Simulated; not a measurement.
Cu₂Se:
Space group F-43m (No. 216); a = b = c = 5.7386 Å, α = β = γ = 90.00°

```
atom  site  symmetry       x       y       z
----  ----  --------  ------  ------  ------
Cu      4c      -43m  0.2500  0.2500  0.2500
Cu      4b      -43m  0.5000  0.5000  0.5000
Se      4a      -43m  0.0000  0.0000  0.0000
```
(The calculation used a cell of 3 atoms; values per cell refer to that cell.)

Relaxed with r²SCAN. Plane-wave PAW r²SCAN gives no gap.

**Question.** What gap does HSE06 give on the same cell (PAW)?

**Answer.** It stays without a gap at the points solved. The hybrid was solved on a coarser mesh and at special points; its gap is the smallest among all of these. On such a mesh it can open a false gap in a semimetal.

```tsv
k	v1 r²SCAN	c1 r²SCAN	v1 HSE06	c1 HSE06
Γ	-0.16	-0.16	0.00	0.00
X	-1.58	0.25	[?]	[?]
L	-0.14	1.30	[?]	[?]
W	-1.55	3.07	[?]	[?]
K	-1.36	1.46	[?]	[?]
```

**Question.** Top valence (v1) and lowest conduction level (c1) in eV from each method's valence maximum (which need not be a listed point): supply the withheld HSE06 values.

**Answer.** 
- X, v1 HSE06: -2.22
- X, c1 HSE06: 0.98
- K, v1 HSE06: -1.73
- K, c1 HSE06: 2.31
- W, v1 HSE06: -2.26
- W, c1 HSE06: 4.06
- L, v1 HSE06: -0.15
- L, c1 HSE06: 2.15

Cost on shared cores: the r²SCAN run (SCF on a 12×12×12 mesh, then bands and DOS) around 90 core-seconds (rough), the HSE06 run (SCF on 6×6×6, then a few points) around 3 core-minutes (rough); the tasks are unlike.

The workflow started from an entry of the Crystallography Open Database (COD). Whether it is the stable phase at ambient conditions was not checked. The cell was relaxed with r²SCAN under the symmetry of its start. At this level the phase is mechanically unstable. The run is not spin-polarised. A small band overlap can be real or an error of a semilocal functional. Spin–orbit coupling is left out wherever it is not named.

Potentials: the later of the program's two PAW sets.
